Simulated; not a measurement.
Input file of a DFT run on AcTe with the program:

```yaml
crystal:
  lattice:
    - [3.9993202083, 0.0, 0.0]
    - [0.0, 3.9993202083, 0.0]
    - [0.0, 0.0, 3.9993202083]
  atoms:
    - { symbol: Ac, position: [0.0, 0.0050008499, 0.0] }
    - { symbol: Te, position: [0.5, 0.5, 0.5] }
basis:
  ecutwfc: 600
  ecutrho_ratio: 5
kpoints:
  mp_grid: { grid: [8, 8, 8] }
hamiltonian:
  xc: pbesol
scf:
  occupations: { method: gaussian, width: 0.05 }
output:
  forces: true
  stress: true
  eigenvalues: true
  write_density: true
  write_potential: true
  elf: true
  volumetric_format: npy
```

Launched as:
```sh
dft run input.yaml --threads 4 --pin off --max-ram 4096MiB --backend cpu --events-out ev --progress --plain --runs-dir out
```

The cell came from substitution into a structure type; whether the compound takes it is for experiment to say.

What the program printed, in part:

```
Pseudopotentials: kind: paw
Pseudopotential: Ac, paw, valence charge 21, recommended cutoff 590 eV (normal), Ac.paw
Pseudopotential: Te, paw, valence charge 16, recommended cutoff 420 eV (normal), Te.paw
Crystal: 2 atoms, lattice volume = 63.967 Å³
Basis set: ecut = 600 eV, 2103 PW (Γ), exchange–correlation on 72×72×72 points (8 copies of the dense FFT grid, shifted against one another)
Bands: 23, of which v1, the nominal top of the filled ones, is band 19 counted from 1 (18 counted from 0)
Symmetry: 8 space group operations
Space group: P4mm (ITA 99), of the structure as read, at distance tolerance 4.0e-5 Å
k-points: 75 of 512 (time reversal used)
Initial density: superposition of atomic densities (chi_scale 0.1, normalization cell, long waves kept (reshape's long-wave potential 0.00 eV rms))
Initial wavefunctions: pseudopotential atomic-orbital guess
Functional: x = pbesol(κ = 0.804, μ = 0.12346), c = pbesol(β = 0.046)
```

SCF trace (energy estimate counted from the last row):
| iteration | ΔE (eV) | density residual (eV) |
| --- | --- | --- |
| 1 | -1.442 | 4.09e0 |
| 2 | -0.440 | 1.20e0 |
| 3 | -0.017 | 5.26e-2 |
| 4 | -2.6e-04 | 1.92e-3 |
| 5 | -2.2e-05 | 9.90e-5 |
| 6 | -1.0e-06 | 4.53e-6 |
| 7 | 0.000 | 5.41e-8 |

```
SCF 1 converged in 7 iterations: F = -22762.794084 eV  dr2 = 5.41e-8
SCF converged after 7 iterations
Free energy (F): -22762.794084 eV
E sigma→0 (E₀):  -22762.792364 eV
Entropy (-TS):   -0.003438 eV (-1.719 meV/atom)
Fermi energy:    14.469204 eV
--- Per-component energies (eV) ---
  E_band       = -790.670941
  E_kinetic    = 580.346312
  E_local      = -4124.694325  (includes V_loc(G=0)·N_el)
  E_nonlocal   = 326.493991
  E_hartree    = 1788.350590
  E_xc         = -738.832276
  E_vxc        = -330.378842  (∫ρ·V_xc dr)
  E_paw        = -16064.778071  (= ΣΔE_a)
  E_vpaw       = -819.146725  (= ΣTr[D̂ρ^β])
  E_aug_tail   = 0.000721  (compensation charges beyond the density's cutoff)
  E_ewald      = -4530.290212
  E_core_change = 0.612624  (= ΣΔE_core)
  E_smearing   = -0.003438  (= −TS)
--- Forces (eV/Å), atoms counted from 1 ---
  atom   1  Ac     0.00000000    -0.06931455     0.00000000
  atom   2  Te     0.00000000     0.06925359     0.00000000
--- Stress (GPa, compression-positive) ---
        0.008565       0.000000       0.000000
        0.000000       0.004058       0.000000
        0.000000       0.000000       0.008565
  P = ⅓ Tr σ = 0.0071 GPa (0.071 kbar)
--- Band table (eV; the first three rows and the last of 75) ---
  k-point 0: bands = ["-60.3425", "-60.3425", "-60.3425", "-60.3280", "-60.3280", "-22.5321", "-22.5321", "-22.5321", "-22.5261", "-22.5261", "-21.2314", "-0.7335", "-0.7335", "-0.7335", "2.0764", "12.8153", "12.8271", "12.8271", "13.1654", "13.1785", "15.6509", "18.3620", "18.3629"]
  k-point 1: bands = ["-60.3426", "-60.3425", "-60.3425", "-60.3280", "-60.3280", "-22.5323", "-22.5323", "-22.5321", "-22.5261", "-22.5255", "-21.2266", "-0.9325", "-0.7179", "-0.7179", "2.3034", "11.6888", "12.7002", "12.7047", "13.2686", "13.8914", "16.5242", "17.9883", "17.9889"]
  k-point 2: bands = ["-60.3426", "-60.3425", "-60.3425", "-60.3280", "-60.3279", "-22.5327", "-22.5327", "-22.5321", "-22.5261", "-22.5240", "-21.2150", "-1.3333", "-0.6798", "-0.6798", "2.8049", "10.2610", "12.4137", "12.4142", "13.5412", "15.1255", "17.4783", "17.9080", "17.9131"]
  k-point 74: bands = ["-60.3426", "-60.3426", "-60.3426", "-60.3276", "-60.3276", "-22.5344", "-22.5344", "-22.5344", "-22.5196", "-22.5196", "-21.1368", "-1.2440", "-1.2440", "-1.2438", "3.5589", "9.4087", "9.4087", "9.4087", "18.0963", "18.0963", "18.0972", "19.6695", "19.7304"]
```

In short (PBEsol): pressure 0.0 GPa, gap on the mesh zero (metallic), largest force component 0.069 eV/Å.

Cost: 7.1 s on 4 threads of Arm Neoverse V1 (shared host), peak memory 0.55 GiB.

Total energies depend on the potentials used, so only differences within one code and one set of settings carry meaning.

These numbers lack spin–orbit coupling. The cell is a metal with an odd number of electrons, and spin polarisation wasn't tried.
